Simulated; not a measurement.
As2Pt:
```
As2Pt
1.0
    6.00938     0.00000     0.00000
    0.00000     6.00938     0.00000
    0.00000     0.00000     6.00938
Pt As
4 8
Cartesian
  0.00000   0.00000   0.00000
  3.00469   0.00000   3.00469
  3.00469   3.00469   0.00000
  0.00000   3.00469   3.00469
  2.30730   2.30730   2.30730
  0.69739   3.70208   5.31199
  5.31199   0.69739   3.70208
  3.70208   5.31199   0.69739
  3.70208   3.70208   3.70208
  5.31199   2.30730   0.69739
  0.69739   5.31199   2.30730
  2.30730   0.69739   5.31199
```

Relaxed with r²SCAN. r²SCAN in a plane-wave PAW code gives a gap of 0.36 eV.

Problem. What gap does HSE06 give on the same cell (PAW)?

Solution. 0.61 eV, 0.26 eV more. The hybrid was solved on a coarser mesh and at special points; the gap given is the minimum over both.

```
k  v1 r²SCAN  c1 r²SCAN  v1 HSE06  c1 HSE06
-  ---------  ---------  --------  --------
Γ      -1.04       0.74         …         …
R      -0.76       0.36     -0.82      0.61
M      -0.61       2.05         …         …
X      -0.96       1.64         …         …
```

Problem. Top valence (v1) and lowest conduction level (c1) in eV from each method's valence maximum (which need not be a listed point): supply the withheld HSE06 values.

Solution. 
- X, v1 HSE06: -1.03
- X, c1 HSE06: 1.88
- M, v1 HSE06: -0.69
- M, c1 HSE06: 2.39
- Γ, v1 HSE06: -1.08
- Γ, c1 HSE06: 0.95

Cost on shared cores: the r²SCAN run (SCF on a 5×5×5 mesh, then bands and DOS) roughly 9 core-minutes, the HSE06 run (SCF on 3×3×3, then a few points) around 11 core-minutes (rough); the tasks are unlike.

Space group Pa-3. The cell was relaxed with r²SCAN under the symmetry of its start. No spin polarisation was allowed. Scalar-relativistic: spin–orbit coupling is off unless named, which matters more the heavier the elements.

Potentials: the later of the program's two PAW sets.
